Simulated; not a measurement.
Input and command of a calculation (plane waves; scalar-relativistic PAW potentials unless the input names others):

```yaml
crystal:
  lattice:
    - [3.1006003459, 0.0, 0.0]
    - [-1.550300173, 2.6851986665, 0.0]
    - [0.0, 0.0, 4.145339]
  atoms:
    - { symbol: Li, position: [0.33333333, 0.66666667, 0.0] }
    - { symbol: Fe, position: [0.66666667, 0.33333333, 0.5], spin: 0.45 }
    - { symbol: "N", position: [0.33333333, 0.66666667, 0.5] }
basis:
  ecutwfc: 420
  ecutrho_ratio: 1
kpoints:
  mp_grid: { grid: [18, 18, 12] }
hamiltonian:
  xc: pbe
scf:
  occupations: { method: gaussian, width: 0.1 }
  max_iter: 80
output:
  forces: true
  eigenvalues: true
  stress: true
magnetization:
  spin_polarized: true
relax:
  adjacent_minimum: "off"
  f_tol: 0.01
  max_steps: 80
  cell: { stress_tol: 0.05 }
```

```bash
dft run input.yaml --threads 1 --pin off --max-ram 2560MiB --backend cpu --events-out ev --progress --plain --runs-dir out
```

Abridged log:
```
Basis set: ecut = 420 eV, 685 PW (Γ), exchange–correlation on 32×32×40 points (8 copies of the dense FFT grid, shifted against one another)
Bands: 17, of which v1, the nominal top of the filled ones, is band 12 counted from 1 (11 counted from 0)
Symmetry: 12 space group operations
k-points: 259 of 3888 (time reversal used)
SCF iter   1: F=—  HF=-5068.637975 eV  |F-HF|=—  |Δ(HF+E_count)|=         —  Δρ=3.61e-2 (↑3.13e-2 ↓3.61e-2) dr2=9.53e-1  dr2_m=3.62e-3  M=0.401 μB ∫|m|=0.475 μB  β_m=0.30  ethr=3.10e-3  ⟨swp⟩=3.6  Hψ=36192  notcnv=0
Mixer restart at iter 1: flushing history
SCF iter   2: F=—  HF=-5068.745265 eV  |F-HF|=—  |Δ(HF+E_count)|=   1.07e-1  Δρ=2.62e-2 (↑2.28e-2 ↓2.62e-2) dr2=4.85e-1  dr2_m=3.34e-3  M=0.401 μB ∫|m|=0.478 μB  β_m=0.51  ethr=3.10e-3  ⟨swp⟩=2.0  Hψ=14827  notcnv=0  defer=111
SCF iter   3: F=—  HF=-5069.655899 eV  |F-HF|=—  |Δ(HF+E_count)|=   9.11e-1  Δρ=1.50e-2 (↑1.50e-2 ↓1.42e-2) dr2=1.61e-1  dr2_m=9.94e-4  M=0.371 μB ∫|m|=0.458 μB  β_m=0.49  ethr=2.02e-3  ⟨swp⟩=2.8  Hψ=16821  notcnv=0  defer=249
SCF iter   4: F=—  HF=-5069.721514 eV  |F-HF|=—  |Δ(HF+E_count)|=         —  Δρ=9.76e-3 (↑5.54e-3 ↓9.76e-3) dr2=1.03e-1  dr2_m=1.96e-3  M=0.362 μB ∫|m|=0.436 μB  β_m=0.49  ethr=6.73e-4  ⟨swp⟩=2.7  Hψ=19041  notcnv=0  defer=266
Mixer restart at iter 4: flushing history
SCF iter   5: F=—  HF=-5069.831011 eV  |F-HF|=—  |Δ(HF+E_count)|=   1.09e-1  Δρ=1.44e-2 (↑1.44e-2 ↓4.44e-3) dr2=7.57e-2  dr2_m=9.73e-3  M=0.299 μB ∫|m|=0.370 μB  β_m=0.39  ethr=4.31e-4  ⟨swp⟩=2.6  Hψ=16447  notcnv=0  defer=266
SCF iter   6: F=—  HF=-5069.791425 eV  |F-HF|=—  |Δ(HF+E_count)|=   3.96e-2  Δρ=5.67e-3 (↑1.82e-3 ↓5.67e-3) dr2=1.46e-2  dr2_m=2.92e-3  M=0.321 μB ∫|m|=0.391 μB  β_m=0.41  ethr=3.15e-4  ⟨swp⟩=2.0  Hψ=16774  notcnv=0  defer=245
SCF iter   7: F=—  HF=-5069.816362 eV  |F-HF|=—  |Δ(HF+E_count)|=   2.49e-2  Δρ=2.87e-3 (↑2.87e-3 ↓2.06e-3) dr2=7.90e-3  dr2_m=4.72e-4  M=0.314 μB ∫|m|=0.380 μB  β_m=0.42  ethr=6.08e-5  ⟨swp⟩=2.0  Hψ=14769  notcnv=0  defer=245
SCF iter   8: F=—  HF=-5069.817741 eV  |F-HF|=—  |Δ(HF+E_count)|=   1.38e-3  Δρ=1.31e-3 (↑1.31e-3 ↓6.82e-4) dr2=3.93e-4  dr2_m=2.31e-4  M=0.292 μB ∫|m|=0.354 μB  β_m=0.67  ethr=3.29e-5  ⟨swp⟩=1.8  Hψ=12387  notcnv=0  defer=243
   ...
SCF iter   9: F=-5069.820441 eV  HF=-5069.820441 eV  |F-HF|=3.70e-9  |Δ(HF+E_count)|=   1.42e-9  Δρ=1.68e-6 (↑1.68e-6 ↓1.68e-6) dr2=3.97e-9  dr2_m=7.46e-13  M=0.294 μB ∫|m|=0.355 μB  ethr=1.79e-12  ⟨swp⟩=1.9  Hψ=24345  notcnv=0
SCF 5 converged in 9 iterations: F = -5069.820441 eV  dr2 = 3.97e-9
relax step   5: F+E_penalty+E_count = -5069.82044050 eV  Δ(F+E_penalty+E_count) = +4.865e-5 eV  max|allowed force component| = 1.264e-16 eV/Å  Δτ_max = 0.0000 Å  P = +0.000 GPa  Ω = 34.996 Å³  energy of the carried Pulay correction = -5.470e-5 eV  (9 SCF iters, dr2 threshold 1.53e-8 eV, accepted)
SCF iter   1: F=—  HF=-5069.820498 eV  |F-HF|=—  |Δ(HF+E_count)|=         —  Δρ=2.31e-6 (↑2.04e-6 ↓2.31e-6) dr2=3.58e-9  dr2_m=7.74e-12  M=0.294 μB ∫|m|=0.355 μB  β_m=0.65  ethr=7.02e-8  ⟨swp⟩=3.0  Hψ=61132  notcnv=0
SCF iter   2: F=—  HF=-5069.820497 eV  |F-HF|=—  |Δ(HF+E_count)|=   7.49e-7  Δρ=2.13e-6 (↑2.13e-6 ↓1.53e-6) dr2=3.90e-9  dr2_m=3.24e-11  M=0.295 μB ∫|m|=0.355 μB  β_m=0.35  ethr=1.49e-11  ⟨swp⟩=2.1  Hψ=15254  notcnv=0
SCF iter   3: F=—  HF=-5069.820497 eV  |F-HF|=—  |Δ(HF+E_count)|=  5.09e-10  Δρ=5.98e-7 (↑4.95e-7 ↓5.98e-7) dr2=8.07e-11  dr2_m=4.81e-12  M=0.294 μB ∫|m|=0.355 μB  β_m=0.48  ethr=1.49e-11  ⟨swp⟩=2.0  Hψ=12146  notcnv=0
SCF iter   4: F=—  HF=-5069.820497 eV  |F-HF|=—  |Δ(HF+E_count)|=   1.06e-9  Δρ=3.80e-7 (↑3.00e-7 ↓3.80e-7) dr2=1.79e-10  dr2_m=1.40e-12  M=0.294 μB ∫|m|=0.355 μB  β_m=0.59  ethr=1.00e-12  ⟨swp⟩=2.1  Hψ=13886  notcnv=0
SCF iter   5: F=—  HF=-5069.820497 eV  |F-HF|=—  |Δ(HF+E_count)|=  4.40e-10  Δρ=2.98e-7 (↑2.46e-7 ↓2.98e-7) dr2=1.40e-10  dr2_m=3.48e-13  M=0.294 μB ∫|m|=0.355 μB  β_m=0.52  ethr=1.00e-12  ⟨swp⟩=2.0  Hψ=12061  notcnv=0
SCF iter   6: F=—  HF=-5069.820497 eV  |F-HF|=—  |Δ(HF+E_count)|=  2.75e-10  Δρ=1.78e-7 (↑5.47e-8 ↓1.78e-7) dr2=1.65e-11  dr2_m=2.92e-12  M=0.294 μB ∫|m|=0.355 μB  β_m=0.76  ethr=1.00e-12  ⟨swp⟩=2.3  Hψ=12070  notcnv=0
SCF iter   7: F=-5069.820497 eV  HF=-5069.820497 eV  |F-HF|=2.46e-11  |Δ(HF+E_count)|=  1.43e-10  Δρ=1.86e-7 (↑1.06e-7 ↓1.86e-7) dr2=2.89e-11  dr2_m=8.34e-13  M=0.294 μB ∫|m|=0.355 μB  ethr=1.00e-12  ⟨swp⟩=3.9  Hψ=36647  notcnv=0
SCF 6 converged in 7 iterations: F = -5069.820497 eV  dr2 = 2.89e-11
SCF converged after 7 iterations
Magnetization: 0.2945 μB (12.1472 up, 11.8528 down)
Absolute magnetization: 0.3554 μB (∫|ρ↑−ρ↓|, with the PAW one-centre terms)
Spin contamination: 0.0033 ħ² per cell (⟨S²⟩ above its minimum at these occupations)
Per-site moments (μB) at R_I (Å): [(-0.00125557, 0.86217072), (0.26580488, 0.74046992), (-0.00701468, 0.74046992)]
Free energy (F): -5069.820497 eV
Harris-Foulkes:  -5069.820497 eV  (|F-HF|=2.46e-11)
Internal energy: -5069.810963 eV  (E = F + TS)
E sigma→0 (E₀):  -5069.815730 eV
Entropy (-TS):   -0.009534 eV (-3.178 meV/atom)
Fermi energy:    8.758745 eV
--- Forces (eV/Å), atoms counted from 1 ---
  atom   1  Li     0.00000000     0.00000000     0.00000000
  atom   2  Fe     0.00000000     0.00000000     0.00000000
  atom   3  N      0.00000000     0.00000000     0.00000000
--- Stress (GPa, compression-positive) ---
       -0.002853       0.000000       0.000000
        0.000000      -0.002853       0.000000
        0.000000       0.000000       0.008957
  P = ⅓ Tr σ = 0.0011 GPa (0.011 kbar)
--- Relaxed structure (4 steps of the walk, 4 accepted, 2 SCFs on fresh bases) ---
  F+E_penalty+E_count = -5069.82049712 eV   max|allowed force component| = 1.604e-16 eV/Å   (the final SCF, on the basis selected at the relaxed cell)
  cell:  # Å, volume = 34.9960 Å³
    - [3.10916733, 0.0, 0.0]
    - [-1.55458366, 2.69261789, 0.0]
    - [0.0, 0.0, 4.18022171]
  atoms:
    - { symbol: Li, position: [0.33333333, 0.66666666, 0.0] }
    - { symbol: Fe, position: [0.66666666, 0.33333333, 0.5] }
    - { symbol: N, position: [0.33333333, 0.66666666, 0.5] }
```

Q: What should be changed?

A: The fault is a density cutoff too low for products of the waves, which reach up to 4 times the waves' cutoff (basis.ecutrho_ratio: not typed → 1, the first being the value of the sound run). Setting it back cures it. The log, from which this was withheld above, says: «Warning: basis.ecutrho_ratio = 1 (ecutrho = 420 eV) is below the records' recommended 1680 eV» «settings of this run that can trade accuracy for cost: basis.ecutrho_ratio < 4. Do not mix this run's numbers with those of runs without the same settings; the input reference describes each key» The run converged all the same, with an energy at zero smearing 59.50 meV/atom below the reference's, a relaxed volume of 11.67 Å³/atom, pressure 0.00 GPa, largest force 0.000 eV/Å, no gap on the mesh, so convergence alone doesn't show that an input is right. A reference run from the same start on usual settings converged, and the end of its own relaxation has a relaxed volume of 11.42 Å³/atom, pressure -0.01 GPa, largest force 0.000 eV/Å, no gap on the mesh.

Time: 2.4 min on 1 thread of Intel(R) Xeon(R) Platinum 8488C (Sapphire Rapids), with other jobs on the host, peak memory 0.65 GiB.